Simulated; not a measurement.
ZnCu₂SnS₄:
```xyz
8
Lattice="-2.7023 2.7023 5.4259 2.7023 -2.7023 5.4259 2.7023 2.7023 -5.4259" Properties=species:S:1:pos:R:3 pbc="T T T"
Zn     0.0000     0.0000     0.0000
Cu     2.7023     0.0000     2.7130
Cu     0.0000     2.7023     2.7130
Sn     0.0000     0.0000     5.4259
S     -1.3921     1.3921     6.8678
S      1.3921     1.3921     3.9841
S      1.3921    -1.3921     6.8678
S      1.3102     1.3102    -1.4418
```

Relaxed with r²SCAN.

Task: Give charges and volumes of the independent atoms from Bader basins, plane-wave PAW r²SCAN.

Result: 

```json
[
 {"atom": "Zn1", "Bader charge (e)": "+0.95", "Bader volume (Å³)": "13.2"},
 {"atom": "Cu2", "Bader charge (e)": "+0.53", "Bader volume (Å³)": "13.9"},
 {"atom": "Sn4", "Bader charge (e)": "+1.53", "Bader volume (Å³)": "18.6"},
 {"atom": "S5", "Bader charge (e)": "-0.89", "Bader volume (Å³)": "24.7"}
]
```

Space group I-42m. The workflow started from a Materials Project entry (that database holds measured and hypothetical structures alike); the Crystallography Open Database copy checked does not list it. It is not the phase usual at ambient conditions (space group No. 82). The r²SCAN relaxation kept the symmetry of its start; whether a distortion lowers the energy is not shown. The run is not spin-polarised. Scalar-relativistic: spin–orbit coupling is off unless named, which matters more the heavier the elements.

Potentials: the later of the program's two PAW sets.
